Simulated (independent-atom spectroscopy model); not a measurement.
Sn₃Pt₂: neutron scattering length density

Material: Sn₃Pt₂, density 11.756 g/cm³ (from a cell in the Crystallography Open Database). Calculated from tabulated bound coherent scattering lengths (real part) and cross sections, with absorption scaled as 1/v; nuclear scattering only.

Wavelength 2.36 Å.

| Property | Result |
| --- | --- |
| Scattering length density | 3.59 × 10⁻⁶ Å⁻² |
| Critical q | 0.0134 Å⁻¹ |
| Absorption coefficient | 0.280 cm⁻¹ |
| Incoherent coefficient | 0.00309 cm⁻¹ |
| N × coherent cross section (no crystal structure) | 0.358 cm⁻¹ |
| 1/e length, absorption and incoherent | 35.3 mm |
| X-ray scattering length density at Cu Kα (rₑNΣf₁, Henke) | 79.6 × 10⁻⁶ Å⁻² |
